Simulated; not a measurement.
SiB2Mo5:
Space group I4/mcm (No. 140); a = b = 5.965 Å, c = 10.959 Å, α = β = γ = 90.00°

```
atom  site  symmetry       x       y       z
----  ----  --------  ------  ------  ------
Mo     16l       ..m  0.3360  0.1640  0.1394
Mo      4c     4/m..  0.0000  0.0000  0.0000
B       8h      m.2m  0.1214  0.3786  0.0000
Si      4a       422  0.0000  0.0000  0.2500
```
(The calculation used a cell of 16 atoms; values per cell refer to that cell.)

Relaxed at zero pressure with the unnamed program at the LDA level (PAW).

**Question.** The volume is raised by 6 % and shape and atoms relax at that volume. What pressure results, and how do the axes share the change?

**Answer.** -15.3 GPa; a 1.8 %, b 1.8 %, c 2.3 %; the energy rises by 37 meV/atom.

**Question.** Give the new structure.

**Answer.** 
Space group I4/mcm (No. 140); a = b = 6.0713 Å, c = 11.2128 Å, α = β = γ = 90.00°

```json
[
 {"atom": "Mo", "site": "16l", "symmetry": "..m", "x": "0.3353", "y": "0.1647", "z": "0.1379"},
 {"atom": "Mo", "site": "4c", "symmetry": "4/m..", "x": "0.0000", "y": "0.0000", "z": "0.0000"},
 {"atom": "B", "site": "8h", "symmetry": "m.2m", "x": "0.1206", "y": "0.3794", "z": "0.0000"},
 {"atom": "Si", "site": "4a", "symmetry": "422", "x": "0.0000", "y": "0.0000", "z": "0.2500"}
]
```

The phase is kept; no other phase was compared at this pressure.

The workflow started from an entry of the Crystallography Open Database (COD). Its standing as an ambient phase is unchecked. The cell was relaxed with LDA under the symmetry of its start; its stability against distortions is not shown here. The run is not spin-polarised.

Potentials: the later of the program's two PAW sets.
